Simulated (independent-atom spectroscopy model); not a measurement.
## X-ray reflectivity of Cr / GaN

Simulated: specular X-ray reflectivity by Parratt recursion with Névot-Croce roughness and Henke factors; no beam divergence or background; θ is the grazing angle of incidence, not 2θ. Photon energy 6930.3 eV; layers from the top.

```
layer  density (g/cm³)  thickness (nm)  roughness of its top (nm)
   Cr             6.35            6.68                       0.81
  GaN             6.15       substrate                       0.78
```

(θ (°), log₁₀ R): (0.100, -0.03), (0.150, -0.05), (0.200, -0.07), (0.250, -0.09), (0.300, -0.12), (0.350, -0.19), (0.400, -0.57), (0.450, -1.04), (0.500, -1.29), (0.550, -1.50), (0.600, -1.70), (0.650, -1.89), (0.700, -2.09), (0.750, -2.29), (0.800, -2.49), (0.850, -2.70), (0.900, -2.89), (0.950, -3.07), (1.000, -3.21), (1.050, -3.33), (1.100, -3.43), (1.150, -3.52), (1.200, -3.61), (1.250, -3.70), (1.300, -3.80), (1.350, -3.92), (1.400, -4.05), (1.450, -4.20), (1.500, -4.35), (1.550, -4.52), (1.600, -4.69), (1.650, -4.85), (1.700, -5.00), (1.750, -5.12), (1.800, -5.23), (1.850, -5.32), (1.900, -5.40), (1.950, -5.48), (2.000, -5.58), (2.050, -5.69), (2.100, -5.81), (2.150, -5.95), (2.200, -6.11), (2.250, -6.28), (2.300, -6.46), (2.350, -6.64), (2.400, -6.83), (2.450, -6.99), (2.500, -7.14), (2.550, -7.25), (2.600, -7.36), (2.650, -7.45), (2.700, -7.55), (2.750, -7.66), (2.800, -7.78), (2.850, -7.92), (2.900, -8.08), (2.950, -8.26), (3.000, -8.45), (3.050, -8.66)

The reflectivity stays below one half from 0.4° on. Away from its ends the grid shows no minima deeper than 0.02 in log₁₀ R, and log₁₀ R is -8.7 at 3.05°.
